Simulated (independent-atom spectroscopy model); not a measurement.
# Photoelectron survey of NdBr₃

Material: NdBr₃, density 5.091 g/cm³ (from a DFT-relaxed cell). Simulated without chemical shifts from Dirac-Slater cross sections, dipole angular factors and TPP-2M paths; analyser transmission is flat. The TPP-2M gap parameter is set to 0, which shortens the paths if the solid is an insulator. Listed are full shells bound by more than 14 eV, with kinetic energy above 150 eV and area above 1 % of the strongest (a doublet is listed only if both partners pass the cuts on binding and kinetic energy, and then whole if its stronger partner passes 1 %); Auger lines and the 2s levels of N, O and F are left out, and shallow levels are bands in real solids.

Conditions: photon energy 1253.6 eV, 60° between source and analyser.

Peaks as binding energy (eV) (assignment, relative intensity): 21.1 (Nd 5p, 5.4), 27.0 (Br 4s, 4.4), 37.5 (Nd 5s, 1.9), 69.0 (Br 3d5/2, 46.9), 70.0 (Br 3d3/2, 32.2), 120.5 (Nd 4d, 61.9), 182.0 (Br 3p3/2, 73.2), 189.0 (Br 3p1/2, 37.4), 224.6 (Nd 4p3/2, 21.8), 243.3 (Nd 4p1/2, 10.0), 257.0 (Br 3s, 31.0), 319.2 (Nd 4s, 8.3), 980.4 (Nd 3d5/2, 100.0), 1003.3 (Nd 3d3/2, 64.8).

Task: How do the shares of the listed intensity compare with the atomic fractions?

Result: Nd: 54.9 % of the intensity, 25.0 % of the atoms; Br: 45.1 % of the intensity, 75.0 % of the atoms. Subshell cross sections and mean free paths differ from peak to peak.
